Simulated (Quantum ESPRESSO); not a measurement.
```
CELL_PARAMETERS angstrom
      0.00000     4.54141     4.40652
      4.54141     0.00000     4.40652
      4.54141     4.54141     0.00000
ATOMIC_POSITIONS crystal
  Cs 0.75000 0.75000 0.75000
  Cs 0.25000 0.25000 0.25000
  Na 0.50000 0.50000 0.50000
  Sc 0.00000 0.00000 0.00000
  F  0.77392 0.22608 0.22608
  F  0.22608 0.77392 0.77392
  F  0.22608 0.77392 0.22608
  F  0.77392 0.22608 0.77392
  F  0.23197 0.23197 0.76803
  F  0.76803 0.76803 0.23197
```
The cell was made here from a computed Materials Project entry: strained by -2 % along the cube axis and by +1 % across it, atoms relaxed (PBE without dispersion, pw.x of a modified build of Quantum ESPRESSO, symmetry kept). The parent is Cs2NaScF6 in Fm-3m; whether this form has been observed was not checked. Stability against distortions was not tested. The run has no spin polarisation.

A lattice sum over point charges, one formal value an element (Cs +1, Na +1, Sc +3, F -1), with no Sternheimer factor, costs far less than a self-consistent run. Taken along the main axis of each site's self-consistent tensor, it gives:

```json
[
 {"site": "Cs (atoms 1, 2)", "V along that axis, point charges (a.u.)": "0.000"},
 {"site": "Na (atom 3)", "V along that axis, point charges (a.u.)": "-0.006"},
 {"site": "Sc (atom 4)", "V along that axis, point charges (a.u.)": "-0.001"},
 {"site": "F1 (atoms 5, 6, 7, 8)", "V along that axis, point charges (a.u.)": "0.086"},
 {"site": "F2 (atoms 9, 10)", "V along that axis, point charges (a.u.)": "0.092"}
]
```

Question: How do the values of a PBE PAW density (pw.x of Quantum ESPRESSO, JTH datasets) with the all-electron reconstruction of Petrilli and co-workers compare?

Answer: 
| site | Vzz, PAW (a.u.) | PAW over point charges |
|---|---|---|
| Cs | 0.024 | – |
| Na | -0.059 | 9.4 |
| Sc | -0.032 | – |
| F1 | 0.333 | 3.8 |
| F2 | 0.322 | 3.5 |
  Cores are frozen. Against all-electron runs on small test molecules, this scheme's |Vzz| missed by −11 % on Sc, −6 to +4 % (−29 % in KF) on F. Cs, Na had no test against all-electron runs. Spin–orbit coupling is left out, a limit on Cs.
